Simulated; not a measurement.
AcBi in the zincblende structure

The computed numbers are results of r²SCAN, scalar-relativistic (no spin polarisation) in a plane-wave PAW code at 600 eV, 6×6×6 k-mesh, Gaussian smearing of 0.05 eV; PAW files: the program's generated set soft_2.

```cif
data_structure
_symmetry_space_group_name_H-M 'P 1'
_symmetry_Int_Tables_number 1
_cell_length_a 5.4002
_cell_length_b 5.4002
_cell_length_c 5.4002
_cell_angle_alpha 60.000
_cell_angle_beta 60.000
_cell_angle_gamma 60.000
_cell_volume 111.36
loop_
_atom_site_label
_atom_site_type_symbol
_atom_site_fract_x
_atom_site_fract_y
_atom_site_fract_z
_atom_site_occupancy
Ac1 Ac 0.00000 0.00000 0.00000 1
Bi1 Bi 0.25000 0.25000 0.25000 1
```

The start was a prototype's sites filled with these elements, not a measured cell.

The cell above was scaled in volume, its shape and atoms being fixed by the lattice's symmetry. Energies are counted from the cell above.

The cell is relaxed to zero pressure at this level.

```csv
V (Å³/atom),ΔE (meV/atom),P (GPa),gap on the mesh (eV)
53.45,8.7,1.3,1.33
54.57,2.1,0.6,1.32
55.68,0.0,0.0,1.31
56.79,?,?,?
57.91,7.6,-1.1,1.27
59.58,22.3,-1.7,1.25
```

(1) Fill in the withheld row.

(2) What do the points give for the equilibrium volume, the bulk modulus and its pressure derivative (third-order Birch–Murnaghan)?

Answers:

(1) ΔE (meV/atom): 2.0, P (GPa): -0.6, gap on the mesh (eV): 1.29.

(2) V0 = 55.68 Å³/atom, B0 = 29 GPa, B0′ = 4.1.

B0·V0 = 29.3 GPa × 55.68 Å³ = 10.20 eV/atom sets the scale: near the minimum ΔE ≈ ½ B0 V0 x², with x = V/V0 − 1, and a pressure of 0.29 GPa squeezes the volume by about 1 %. At the ends of the curve: x = −4.0 % predicts 8.2 meV/atom and the run gives 8.7; x = +7.0 % predicts 25.0 meV/atom and the run gives 22.3. The lopsidedness is anharmonic: atoms resist being pushed together more than being pulled apart.

Semilocal functionals underestimate band gaps, commonly by a third or more. Scalar-relativistic only: spin–orbit splittings of the heavy atoms' levels are missing.

Time and hardware: 6 of the runs behind this (r2SCAN single point; inputs of 2 atoms) needed 12 to 54 s of wall time each (median 13 s), on 2 threads (processor not recorded). The program was a development build.
